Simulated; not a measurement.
InSb:
```xyz
2
Lattice="-2.1110 2.1766 3.0287 2.1110 -2.1766 3.0287 2.1110 2.1766 -3.0287" Properties=species:S:1:pos:R:3 pbc="T T T"
In     0.0000     0.0000     0.0000
Sb     0.0000     0.0000     3.0287
```

Relaxed with r²SCAN+D4.

Task: Map the electron localisation function on the plane through (0.000, 0.000, 0.000) spanned by u = [1, 0, 0] and v = [0, 1, 0] in lattice vectors, from plane-wave PAW r²SCAN+D4.

Result: x is the fraction of u, y of v (the angle between them is 90°; rows are the nearest grid lines); atoms in the plane: In at (0.00, 0.00), Sb at (0.50, 0.50).
```
|0002433332112333342000|
|0002433432222343342000|
|0013434554444554343100|
|2234345677777765434322|
|4443357899889997543444|
|3334579998778999754333|
|3345799976666799975433|
|3456899765445679996543|
|3357997642112467997533|
|2247986521001256897422|
|1247876410000146787421|
|1247876410000146787421|
|2247986521001256897422|
|3357997642112467997533|
|3456999765445679986543|
|3345799976666799975433|
|3334579998778999754333|
|4443457999889987533444|
|2234345677777765434322|
|0013434554444554343100|
|0002433432222343342000|
|0002433332112333342000|
```
Scale: ten equal steps from 0.001 (start of '0') to 0.605 (end of '9'), in the order '0123456789'; x runs from 0.000 to 1.00, y from 0.000 (bottom) to 1.00 (top).

The density is the valence pseudo-density with augmentation charge, so density and ELF within about 1 Å of a nucleus are not all-electron values.

Space group Immm (nearly rock salt). The start of the workflow was typed in or built on a structure type; the Crystallography Open Database copy checked does not list it. It is not the phase usual at ambient conditions (space group No. 216). The cell lies within 0.15 Å of space group Fm-3m (rock salt), so the lower symmetry may be a remainder of the relaxation. The cell keeps a stress of up to 0.2 GPa. The cell was relaxed with r²SCAN+D4 under the symmetry of its start; whether a distortion lowers the energy is not shown. Spin–orbit coupling is left out wherever it is not named.

Potentials: the earlier of the program's two PAW sets. The files were generated under PBE; for other functionals the program regenerates the frozen cores, and for LDA and PBEsol the local potential too.
